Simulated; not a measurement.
An input:

Input:
```yaml
crystal:
  lattice:
    - [3.9845204475, 0.0, 0.0]
    - [0.0, 3.9845204475, 0.0]
    - [0.0, 0.0, 3.9845204475]
  atoms:
    - { symbol: Zn, position: [0.5, 0.5, 0.5] }
    - { symbol: Ag, position: [0.0, 0.0, 0.0] }
    - { symbol: F, position: [0.5, 0.5, 0.0] }
    - { symbol: F, position: [0.0, 0.5, 0.5] }
    - { symbol: F, position: [0.5, 0.0, 0.5] }
kpoints:
  mp_grid: { grid: [7, 7, 7] }
  band_path:
    path:
      - [[0.0, 0.0, 0.0], [0.0, 0.5, 0.0], [0.5, 0.5, 0.0], [0.0, 0.0, 0.0], [0.5, 0.5, 0.5], [0.0, 0.5, 0.0]]  # Γ-X-M-Γ-R-X
      - [[0.5, 0.5, 0.5], [0.5, 0.5, 0.0]]  # R-M
      - [VBM, CBM]
    npoints: 18
hamiltonian:
  xc: r2scan
  pseudopotentials: { kind: paw }
scf:
  n_extra_bands: 10
  convergence: { dr2_threshold: 0.0000000001 }
  occupations: { method: fixed }
checkpoint: { write: static.run }
output:
  forces: true
  stress: true
  eigenvalues: true
  cutoff_correction: 700 eV
  dos:
    e_range: [-15.0, 12.0]
    de: 0.05
    nscf_kmesh: { grid: [11, 11, 11] }
    projected: { site_lists: { cell: [Ag, F, Zn] } }
```

### Question
How many symmetry operations and irreducible k-points will the run report?

### Answer
48 operations, 20 of 343 k-points.

### Question
With a cutoff of 500 eV, how many plane waves at Γ?

### Answer
1575.

It took very roughly 50 core-seconds on shared server cores.

Space group Pm-3m (cubic perovskite). The workflow started from an entry of the Crystallography Open Database (COD). Its standing as an ambient phase is unchecked. The cell was relaxed with r²SCAN under the symmetry of its start; whether a distortion lowers the energy is not shown. No spin polarisation was allowed.

Potentials: the later of the program's two PAW sets.

The program is a plane-wave DFT code.
